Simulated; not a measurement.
## CmSi (CrB-type structure)

Computed with an electronic-structure code (plane waves, PAW, 420 eV cutoff): PBE+U (U_eff = 4 eV on Cm 5f), scalar-relativistic, collinear spin, Γ-centred 4×4×4 mesh, 0.05 eV Gaussian smearing. The datasets are the program's generated set soft_2.

```
Cm Si
1.0
     2.15567   -5.43604    0.00000
     2.15567    5.43604    0.00000
     0.00000    0.00000    3.91395
Cm Si
2 2
Direct
  0.85588 0.14412 0.25000
  0.14412 0.85588 0.75000
  0.57102 0.42898 0.25000
  0.42898 0.57102 0.75000
```

The cell came from substitution into a structure type; whether the compound takes it is for experiment to say.

Starting moments: Cm 7.7 μB on each such atom, all parallel.

The open shells were started in several ways at this geometry:
- carried from the relaxation
- from atoms, symmetry kept, no search for lower states
- from atoms, default search
- typed occupation matrices (real harmonics drawn at random), symmetry off
- typed occupation matrices (random orbitals), symmetry off
- from atoms, wider search

Problem. Do they end in different states?

Solution. No. All 6 end within 0.5 meV/atom, with a gap of zero (metallic), spin moments Cm 7.02 μB and occupations Cm1 up: 0.99 1.00 1.00 1.00 1.00 1.00 1.00; Cm1 down: 0.00 0.00 0.01 0.01 0.01 0.01 0.02; Cm2 up: 0.99 1.00 1.00 1.00 1.00 1.00 1.00; Cm2 down: 0.00 0.00 0.01 0.01 0.01 0.01 0.02.

No spin–orbit coupling, a notable omission for heavy elements. Site moments are of spin, integrated over atomic spheres. The k-mesh is coarse, so small energy differences aren't converged.

Run times: 7 of the runs behind this (inputs of 4 atoms) took 19 s to 4.1 min of wall time each (median 28 s), on 2 threads (processor not recorded). Launch command: `dft run input.yaml --threads 2 --pin off --max-ram 2662MiB --backend cpu --events-out ev --progress --plain --runs-dir out`. The program was a development build.
